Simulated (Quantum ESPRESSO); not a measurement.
```xyz
11
Lattice="5.2710 0.0000 0.0000 -2.6355 4.5649 0.0000 0.0000 0.0000 6.1437" Properties=species:S:1:pos:R:3 pbc="T T T"
Mg     0.0000     0.0000     0.0102
Ga     0.0000     3.0432     4.3676
Al     2.6355     1.5216     1.7804
H      3.9363     0.7706     1.1334
H     -1.2874     3.7865     4.9942
H      2.6355     3.0236     1.1334
H      0.0000     1.5567     4.9942
H      1.3348     0.7706     1.1334
H      1.2874     3.7865     4.9942
H      0.0000     3.0432     2.8011
H      2.6355     1.5216     3.3766
```
The cell was made here from a computed Materials Project entry: one of 2 Al replaced by Ga, cell and atoms relaxed (PBE without dispersion, pw.x of a modified build of Quantum ESPRESSO, symmetry kept). The parent is Mg(AlH4)2 in P-3m1; whether this form has been observed was not checked. The swapped cell is a model, not a known phase. Stability against distortions was not tested.

A lattice sum over point charges, one formal value an element (Mg +2, Al +3, H -1, Ga +3), with no Sternheimer factor, costs far less than a self-consistent run. Taken along the main axis of each site's self-consistent tensor, it gives:

| site | V along that axis, point charges (a.u.) |
|---|---|
| Ga (atom 2) | -0.015 |
| Al (atom 3) | -0.015 |
| H1 (atoms 4, 6, 8) | 0.247 |
| H2 (atoms 5, 7, 9) | 0.250 |
| H3 (atom 10) | 0.203 |
| H4 (atom 11) | 0.192 |

### Question
How do the values of PBE PAW (JTH datasets; density from pw.x of Quantum ESPRESSO, gradients reconstructed from it by a script) compare?

### Answer
| site | Vzz, PAW (a.u.) | PAW over point charges |
|---|---|---|
| Ga | -0.759 | 52 |
| Al | -0.316 | 21 |
| H1 | 0.140 | 0.6 |
| H2 | 0.138 | 0.6 |
| H3 | 0.108 | 0.5 |
| H4 | 0.100 | 0.5 |
  Cores are frozen. Against all-electron runs on small test molecules, this scheme's |Vzz| missed by −8 % on Ga, −7 % on Al, −3 to +1 % on H.
